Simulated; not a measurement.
An input:

Input:
```yaml
crystal:
  lattice:
    - [4.5024982328, 6.8411196517, 0.0]
    - [-4.5024982328, 6.8411196517, 0.0]
    - [-1.5718288939, 0.0, 7.7715084689]
  atoms:
    - { symbol: Rb, position: [0.7453180939, 0.7453180939, 0.0] }
    - { symbol: Rb, position: [0.2546819061, 0.2546819061, 0.0] }
    - { symbol: Rb, position: [0.678753896, 0.678753896, 0.5] }
    - { symbol: Rb, position: [0.321246104, 0.321246104, 0.5] }
    - { symbol: Rb, position: [0.112310292, 0.887689708, 0.3550172606] }
    - { symbol: Rb, position: [0.887689708, 0.112310292, 0.6449827394] }
    - { symbol: In, position: [0.6757584776, 0.3242415224, 0.1480452228] }
    - { symbol: In, position: [0.3242415224, 0.6757584776, 0.8519547772] }
    - { symbol: S, position: [0.346054161, 0.9481167828, 0.7246101075] }
    - { symbol: S, position: [0.653945839, 0.0518832172, 0.2753898925] }
    - { symbol: S, position: [0.9481167828, 0.346054161, 0.2753898925] }
    - { symbol: S, position: [0.0518832172, 0.653945839, 0.7246101075] }
    - { symbol: S, position: [0.6005162967, 0.3994837033, 0.8223973164] }
    - { symbol: S, position: [0.3994837033, 0.6005162967, 0.1776026836] }
kpoints:
  mp_grid: { grid: [4, 4, 4] }
  band_path:
    path:
      - [[0.0, 0.0, 0.0], [0.5, 0.5, 0.0], [0.5, 0.5, 0.5], [0.0, 0.0, 0.5], [0.0, 0.0, 0.0]]  # Γ-Y-M-A-Γ
      - [[0.0, 0.5, 0.5], [0.0, 0.0, 0.0], [0.0, 0.5, 0.0]]  # L_2-Γ-V_2
      - [VBM, CBM]
    npoints: 10
hamiltonian:
  xc: r2scan
  pseudopotentials: { kind: paw }
scf:
  n_extra_bands: 28
  convergence: { dr2_threshold: 0.0000000001 }
  occupations: { method: fixed }
checkpoint: { write: static.run }
output:
  forces: true
  stress: true
  eigenvalues: true
  cutoff_correction: 700 eV
  dos:
    e_range: [-15.0, 12.0]
    de: 0.05
    nscf_kmesh: { grid: [6, 6, 6] }
    projected: { site_lists: { cell: [In, Rb, S] } }
```

### Question
How many symmetry operations and irreducible k-points will the run report?

### Answer
4 operations, 24 of 64 k-points.

### Question
With a cutoff of 500 eV, how many plane waves at Γ?

### Answer
12149.

It took around 15 core-minutes (rough) on shared server cores.

Space group C2/m. The first step of the workflow began from a Materials Project structure, measured or hypothetical; the Crystallography Open Database copy checked does not list it. Whether it is the stable phase at ambient conditions was not checked. The r²SCAN relaxation kept the symmetry of its start; its stability against distortions is not shown here.

Potentials: the later of the program's two PAW sets.

The program is a plane-wave DFT code.
